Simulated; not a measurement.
Monolayer ZrGe₂P₄ (MA2Z4 (octahedral core, outer Z over the far inner Z)-type, P-3m1 in the vacuum cell, 7 atoms) under equal strain ε along x and y, atoms relaxed, DFT-PBE with PAW potentials. Strained cells keep size and symmetry, so buckling is not allowed; words on stability below refer to the unstrained layer.

| ε (%) | tension xx (N/m) |
|---|---|
| -4 | ? |
| -2 | -3.88 |
| 0 | 0.00 |
| 2 | 3.52 |
| 4 | 6.47 |

### Question
Fit the shown tensions and predict the withheld one.

### Answer
A parabola gives σ = 0.03 + 184.5ε + (-581)ε² N/m, whose slope estimates C11 + C12. At ε = -0.04 that is -8.28 N/m. The run itself gave -8.15 N/m.

The layer was typed in or built on a layer type; whether it exists free-standing was not checked. Symmetry was held in the PBE relaxation; whether a distortion lowers the energy is not shown. No spin polarisation was allowed.

Potentials: the later of the program's two PAW sets.
